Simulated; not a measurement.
GdSF:
```cif
data_F2Gd2S2
_chemical_formula_sum 'S2 F2 Gd2'
_space_group_name_H-M_alt 'P4/nmm :1'
_space_group_IT_number 129
_space_group_name_Hall 'P 4ab 2ab -1ab'
_cell_length_a 3.83554
_cell_length_b 3.83554
_cell_length_c 6.85928
_cell_angle_alpha 90.000
_cell_angle_beta 90.000
_cell_angle_gamma 90.000
loop_
_space_group_symop_operation_xyz
  'x, y, z'
  '-y+1/2, x+1/2, z'
  '-x, -y, z'
  'y+1/2, -x+1/2, z'
  'x+1/2, -y+1/2, -z'
  '-y, -x, -z'
  '-x+1/2, y+1/2, -z'
  'y, x, -z'
  '-x+1/2, -y+1/2, -z'
  'y, -x, -z'
  'x+1/2, y+1/2, -z'
  '-y, x, -z'
  '-x, y, z'
  'y+1/2, x+1/2, z'
  'x, -y, z'
  '-y+1/2, -x+1/2, z'
loop_
_atom_site_label
_atom_site_type_symbol
_atom_site_symmetry_multiplicity
_atom_site_Wyckoff_symbol
_atom_site_fract_x
_atom_site_fract_y
_atom_site_fract_z
_atom_site_occupancy
S1 S 2 c 0.00000 0.50000 0.35348 1
F1 F 2 a 0.00000 0.00000 0.00000 1
Gd1 Gd 2 c 0.50000 0.00000 0.22868 1
```
The run is spin-polarised.

Relaxed at zero pressure with r²SCAN (plane waves, PAW).

Question: The volume is lowered by 6 % and shape and atoms relax at that volume. What pressure results, and how do the axes share the change?

Answer: 7.9 GPa; a -2.0 %, b -2.0 %, c -2.1 %; the energy rises by 23 meV/atom.

Question: The gap sampled on the k-mesh is 1.44 eV before. And after?

Answer: 1.25 eV.

Question: Give the new structure.

Answer: 
Space group P4/nmm, origin choice 1 (No. 129); a = b = 3.759 Å, c = 6.714 Å, α = β = γ = 90.00°

```json
[
 {"atom": "S", "site": "2c", "symmetry": "4mm", "x": "0.0000", "y": "0.5000", "z": "0.3547"},
 {"atom": "F", "site": "2a", "symmetry": "-4m2", "x": "0.0000", "y": "0.0000", "z": "0.0000"},
 {"atom": "Gd", "site": "2c", "symmetry": "4mm", "x": "0.5000", "y": "0.0000", "z": "0.2290"}
]
```

The phase is kept; no other phase was compared at this pressure.

The workflow started from an entry of the Crystallography Open Database (COD). Whether it is the stable phase at ambient conditions was not checked. The cell was relaxed with r²SCAN under the symmetry of its start; its stability against distortions is not shown here. Spin order of the final state: ferromagnetic, chosen from 2 collinear starts compared on coarse meshes (ties went to the first, and starts can fall back to one state), not a proven ground state. The 4f shell is in the valence, and the state reached may lie above the lowest one. Other orbital occupations within this spin state were not tried. No Hubbard U is applied. Spin–orbit coupling is left out wherever it is not named.

Potentials: the later of the program's two PAW sets.
